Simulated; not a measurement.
A starting guess for HfSiO4:

```yaml
crystal:
  lattice:
    - [-3.28625, 3.28625, 2.98160]
    - [3.28625, -3.28625, 2.98160]
    - [3.28625, 3.28625, -2.98160]
  atoms:
    - { symbol: Hf, position: [0.75000, 0.25000, 0.50000] }
    - { symbol: Hf, position: [0.00000, 0.00000, 0.00000] }
    - { symbol: Si, position: [0.25000, 0.75000, 0.50000] }
    - { symbol: Si, position: [0.50000, 0.50000, 0.00000] }
    - { symbol: O, position: [0.13530, 0.31980, 0.81550] }
    - { symbol: O, position: [0.06980, 0.75430, 0.68450] }
    - { symbol: O, position: [0.50430, 0.31980, 0.18450] }
    - { symbol: O, position: [0.06980, 0.38530, 0.31550] }
    - { symbol: O, position: [0.61470, 0.93020, 0.68450] }
    - { symbol: O, position: [0.68020, 0.86470, 0.18450] }
    - { symbol: O, position: [0.24570, 0.93020, 0.31550] }
    - { symbol: O, position: [0.68020, 0.49570, 0.81550] }
```

What pressure and largest force component does PBEsol (plane waves, PAW) find here?

1.3 GPa and 0.31 eV/Å.

Cell and atoms are relaxed under the start's symmetry. What changes?

The volume grows by 0.3 % and the energy changes by -1 meV/atom; space group I4_1/amd. Structure at the end of this first relaxation, on a 6×6×6 k-mesh:
```yaml
crystal:
  lattice:
    - [-3.29104, 3.29104, 2.98304]
    - [3.29104, -3.29104, 2.98304]
    - [3.29104, 3.29104, -2.98304]
  atoms:
    - { symbol: Hf, position: [0.75000, 0.25000, 0.50000] }
    - { symbol: Hf, position: [0.00000, 0.00000, 0.00000] }
    - { symbol: Si, position: [0.25000, 0.75000, 0.50000] }
    - { symbol: Si, position: [0.50000, 0.50000, 0.00000] }
    - { symbol: O, position: [0.13333, 0.31813, 0.81521] }
    - { symbol: O, position: [0.06813, 0.75292, 0.68479] }
    - { symbol: O, position: [0.50292, 0.31813, 0.18479] }
    - { symbol: O, position: [0.06813, 0.38333, 0.31521] }
    - { symbol: O, position: [0.61667, 0.93187, 0.68479] }
    - { symbol: O, position: [0.68187, 0.86667, 0.18479] }
    - { symbol: O, position: [0.24708, 0.93187, 0.31521] }
    - { symbol: O, position: [0.68187, 0.49708, 0.81521] }
```

The PBEsol relaxation kept the symmetry of its start. No spin polarisation was allowed. Scalar-relativistic: spin–orbit coupling is off unless named, which matters more the heavier the elements.

Potentials: the later of the program's two PAW sets.
